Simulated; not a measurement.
AuCu3-type CmPd₃

The computed numbers are results of PBE, scalar-relativistic (collinear spin) in a plane-wave PAW code at 420 eV, 8×8×4 k-mesh, Gaussian smearing of 0.05 eV. The datasets are the program's generated set soft_2.

```cif
data_structure
_symmetry_space_group_name_H-M 'P 1'
_symmetry_Int_Tables_number 1
_cell_length_a 4.1664
_cell_length_b 5.8922
_cell_length_c 8.3328
_cell_angle_alpha 45.000
_cell_angle_beta 90.000
_cell_angle_gamma 90.000
_cell_volume 144.65
loop_
_atom_site_label
_atom_site_type_symbol
_atom_site_fract_x
_atom_site_fract_y
_atom_site_fract_z
_atom_site_occupancy
Cm1 Cm 0.00000 0.00000 0.00000 1
Pd1 Pd 0.00000 0.50000 0.00000 1
Pd2 Pd 0.50000 0.50000 0.75000 1
Pd3 Pd 0.50000 0.00000 0.25000 1
Cm2 Cm 0.00000 0.00000 0.50000 1
Pd4 Pd 0.00000 0.50000 0.50000 1
Pd5 Pd 0.50000 0.50000 0.25000 1
Pd6 Pd 0.50000 0.00000 0.75000 1
```

The compound is reported in the structure type of the start.

Magnetic state: antiferromagnetic, site spin moments Cm 6.66, -6.66 μB.

Which orbitals carry the states at the Fermi level, and how many states are there?

Within 0.1 eV of it: Pd 4d 37 %, Cm 6d 37 %, Cm 7s 18 % (shares among the projected shells; no valence p shell of Pd is among them; no valence p shell of Cm is among them). The Fermi level sits on a steep edge: the density of states is 3.6, 2.9 and 2.5 states/eV per cell at −0.1, 0 and +0.1 eV.

Density of states (tetrahedra, averaged over 0.3 eV; states/eV per cell of 8 atoms; energy in eV from the Fermi level; projections on Löwdin-orthogonalised atomic orbitals, summed over sites):

```csv
E,total,Pd 4d up,Pd 4d down,Cm 5f up,Cm 5f down,Cm 6d up,Cm 7s
-6.40,0.0,0.0,0.0,0.0,0.0,0.0,0.0
-6.10,0.1,0.0,0.0,0.0,0.0,0.0,0.1
-5.80,0.3,0.0,0.0,0.0,0.0,0.0,0.3
-5.50,0.5,0.0,0.0,0.0,0.0,0.0,0.4
-5.20,0.7,0.0,0.0,0.0,0.0,0.0,0.5
-4.90,1.0,0.0,0.0,0.0,0.0,0.0,0.7
-4.60,1.3,0.1,0.1,0.0,0.0,0.1,0.7
-4.30,4.7,1.2,1.2,0.0,0.0,0.5,1.0
-4.00,12.2,4.3,4.3,0.1,0.1,1.0,1.1
-3.70,22.7,9.1,9.1,0.4,0.4,1.2,0.6
-3.40,20.1,8.4,8.4,0.6,0.6,0.7,0.3
-3.10,13.6,5.7,5.7,0.5,0.5,0.5,0.1
-2.80,14.7,6.0,6.0,0.7,0.7,0.5,0.0
-2.50,25.3,8.0,8.0,4.1,4.1,0.3,0.1
-2.20,23.8,8.1,8.1,2.8,2.8,0.7,0.2
-1.90,36.7,11.5,11.5,5.5,5.5,0.9,0.2
-1.60,26.1,7.8,7.8,4.7,4.7,0.3,0.2
-1.30,19.9,6.8,6.8,2.4,2.4,0.5,0.2
-1.00,18.9,7.0,7.0,1.8,1.8,0.4,0.1
-0.70,9.8,3.9,3.9,0.3,0.3,0.3,0.3
-0.40,10.4,4.2,4.2,0.1,0.1,0.4,0.5
-0.10,4.5,1.2,1.2,0.1,0.1,0.5,0.5
0.20,2.0,0.2,0.2,0.1,0.1,0.4,0.4
0.50,1.1,0.1,0.1,0.0,0.0,0.2,0.2
0.80,1.1,0.1,0.1,0.1,0.1,0.2,0.2
1.10,0.8,0.0,0.0,0.1,0.1,0.1,0.1
1.40,0.7,0.0,0.0,0.1,0.1,0.1,0.1
1.70,5.3,0.2,0.2,2.1,2.1,0.1,0.0
2.00,39.2,0.9,0.9,17.4,17.4,0.6,0.1
2.30,9.3,0.6,0.6,1.3,1.3,1.3,0.1
2.60,10.5,0.8,0.8,0.6,0.6,2.4,0.2
2.90,8.7,0.6,0.6,0.2,0.2,2.5,0.2
3.20,8.6,0.6,0.6,0.1,0.1,2.6,0.1
3.50,6.2,0.4,0.4,0.1,0.1,2.1,0.0
3.80,2.8,0.2,0.2,0.0,0.0,1.0,0.0
4.10,2.3,0.1,0.1,0.0,0.0,0.8,0.0
4.40,2.1,0.1,0.1,0.0,0.0,0.7,0.0
4.70,1.6,0.1,0.1,0.0,0.0,0.5,0.0
5.00,1.4,0.1,0.1,0.0,0.0,0.4,0.1
5.30,2.7,0.1,0.1,0.0,0.0,0.7,0.2
5.60,2.5,0.1,0.1,0.0,0.0,0.7,0.2
5.90,3.5,0.1,0.1,0.0,0.0,0.9,0.3
```

Without a U the 5f levels of Cm lie too near the Fermi level, so their share of the states there, and what hangs on it, is overstated. Spin–orbit coupling, which matters for such heavy elements, is left out. The run wasn't fully tested for a lower electronic state. Site moments are of spin, integrated over atomic spheres.

A run of the calculation behind this (8 atoms in its input, 2 SCF iterations) needed 3.8 min of wall time on 2 threads (processor not recorded). The program was a development build.
